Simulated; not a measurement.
## Structures of SiI$_{3}$: which is lowest?

Plane-wave DFT with scalar-relativistic PAW potentials, cutoff 420 eV, Γ-centred meshes chosen by cell and gap, Gaussian smearing with energies taken to zero width. Every cell was relaxed (cell and atoms) in a run of its own, within the symmetry of its start. Functional: PBE.

Relaxed structures (starts from databases or built by putting these elements on another compound's sites):
A. Pm-3m, 4 atoms in the computed cell, a = 5.605 Å; sites (symmetry × multiplicity) Si m-3m × 1, I 4/mm.m × 3; start: built
B. P6_3/mmc, 8 atoms in the computed cell, a = 11.603 Å, c = 3.630 Å; sites (symmetry × multiplicity) Si -6m2 × 2, I mm2 × 6; start: built
C. I4/mmm, 4 atoms in the computed cell, a = 4.455 Å, c = 15.401 Å; sites (symmetry × multiplicity) Si 4/mmm × 2, I -4m2 × 4 + 4/mmm × 2; start: built

Question: Rank them by energy. Could pressure change the order?

Answer:
```csv
structure,group,E − E(lowest) (meV/atom),V (Å³/atom),gap on mesh (eV)
B,P6_3/mmc,0.0,52.91,0.00
A,Pm-3m,57,44.03,0.00
C,I4/mmm,564,38.20,0.00
```

B is lowest, 57 meV/atom under A. A is denser by 8.88 Å³/atom, so pressure favours it: ΔE/ΔV, with ΔE in eV and 1 eV/Å³ = 160.2 GPa, gives about 1.0 GPa for equal enthalpy if both cells were rigid, a rough figure since the two compress differently. Other structures may lie lower than all of these, and vibrations aren't counted.

Spin-orbit coupling is left out, which matters for the bands of heavy elements. Spin polarisation was left out, and a magnetic state may lie lower.

Time and hardware: 3 timed runs behind this (PBE cell relaxation; inputs of 4 to 8 atoms) took 1.8 to 6.7 min of wall time each, on one thread of Arm Neoverse N1 or Intel Xeon Platinum 8375C (Ice Lake). Launch command: `dft run input.yaml --threads 1 --pin off --max-ram 2560MiB --backend cpu --events-out ev --progress --plain --runs-dir out`. The hosts were shared, so the times are rough. The program was a development build.
